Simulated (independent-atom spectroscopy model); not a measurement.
**Simulated characterisation of Sm₂Ga₈Co**

Density 7.324 g/cm³ (from a DFT-relaxed cell); formula mass 917 g/mol; mass fractions Sm 32.8 %, Ga 60.8 %, Co 6.4 %.

**Photon attenuation.** Calculated by the mixture rule from the Elam, Ravel and Sieber tables (narrow beam).

| hν (keV) | μ/ρ (cm²/g) | half-value layer (mm) | photo (%) | coherent (%) | incoherent (%) |
| --- | --- | --- | --- | --- | --- |
| 5 | 257.7 | 0.00367 | 98.4 | 1.5 | 0.0 |
| 11.2 | 180.1 | 0.00525 | 98.9 | 1.1 | 0.0 |
| 50 | 7.825 | 0.121 | 95.3 | 3.1 | 1.5 |
| 59.54 | 4.948 | 0.191 | 93.8 | 3.7 | 2.4 |
| 86.6 | 1.863 | 0.508 | 88.3 | 5.3 | 6.4 |
| 140.5 | 0.5720 | 1.65 | 73.2 | 7.3 | 19.5 |
| 200 | 0.2781 | 3.40 | 55.3 | 7.8 | 36.8 |
| 290 | 0.1571 | 6.02 | 34.8 | 6.9 | 58.3 |
| 511 | 0.09037 | 10.5 | 13.7 | 4.0 | 82.3 |
| 661.7 | 0.07555 | 12.5 | 8.8 | 2.9 | 88.3 |

**Photoelectron survey.** Simulated survey. Each area is atoms × Dirac-Hartree-Slater cross section × dipole angular factor (unpolarised light) × TPP-2M mean free path, with flat transmission and tabulated elemental binding energies, so there are no chemical shifts. The TPP-2M gap parameter is set to 0, which shortens the paths if the solid is an insulator. At this photon energy non-dipole terms are ignored and TPP-2M is extrapolated. Listed are full shells bound by more than 14 eV, with kinetic energy above 150 eV and area above 1 % of the strongest (a doublet is listed only if both partners pass the cuts on binding and kinetic energy, and then whole if its stronger partner passes 1 %); Auger lines and the 2s levels of N, O and F are left out, and shallow levels are bands in real solids.

Conditions: photon energy 9251.7 eV, 60° between source and analyser.

```csv
binding energy (eV),assignment,relative intensity
21.3,Sm 5p,2.1
37.4,Sm 5s,1.2
100.0,Ga 3p3/2,6.2
101.0,Co 3s,1.0
103.5,Ga 3p1/2,3.4
129.0,Sm 4d,5.8
159.5,Ga 3s,13.0
247.4,Sm 4p3/2,9.6
265.6,Sm 4p1/2,5.7
347.2,Sm 4s,6.7
778.1,Co 2p3/2,2.6
793.2,Co 2p1/2,1.4
925.1,Co 2s,6.6
1083.4,Sm 3d5/2,15.9
1110.9,Sm 3d3/2,11.9
1116.4,Ga 2p3/2,42.5
1143.2,Ga 2p1/2,23.3
1299.0,Ga 2s,78.3
1419.8,Sm 3p3/2,40.2
1541.0,Sm 3p1/2,23.2
1723.0,Sm 3s,24.2
6716.0,Sm 2p3/2,100.0
7312.0,Sm 2p1/2,48.0
7709.0,Co 1s,23.0
7737.0,Sm 2s,27.7
```

**Electron-excited X-ray lines.** Simulated for a thin foil from relativistic binary-encounter-Bethe cross sections with tabulated yields, Coster-Kronig feeding and branching; no absorption or detector response. Only a fixed set of main lines is modelled (Kα, Kβ; from Sc Lℓ, Lη, Lα, Lβ1-4,6,15, Lγ1-3; from Gd Mα and Mβ, which are rough), and Siegbahn partners within 80 eV are merged at their weighted mean. Lines under 0.5 % are left out.

Conditions: 120 keV beam, spectrum up to 20 keV.

| energy (keV) | assignment | relative intensity |
| --- | --- | --- |
| 0.678 | Co Lℓ | 0.95 |
| 0.776 | Co Lα1,2 | 10.9 |
| 0.791 | Co Lβ1 | 3.1 |
| 0.866 | Co Lβ3,4 | 0.60 |
| 0.957 | Ga Lℓ | 5.2 |
| 0.984 | Ga Lη | 2.2 |
| 1.098 | Ga Lα1,2 | 100.0 |
| 1.125 | Ga Lβ1 | 45.5 |
| 1.193 | Ga Lβ3,4 | 5.6 |
| 4.993 | Sm Lℓ | 0.93 |
| 5.633 | Sm Lα1,2 | 23.0 |
| 6.196 | Sm Lβ4 | 1.5 |
| 6.206 | Sm Lβ1 | 10.1 |
| 6.317 | Sm Lβ3 | 2.2 |
| 6.587 | Sm Lβ2,15 | 3.8 |
| 6.925 | Co Kα1,2 | 12.0 |
| 7.183 | Sm Lγ1 | 1.7 |
| 7.482 | Sm Lγ2,3 | 0.89 |
| 7.649 | Co Kβ1,3 | 1.6 |
| 9.243 | Ga Kα1,2 | 82.8 |
| 10.263 | Ga Kβ1,3 | 11.6 |
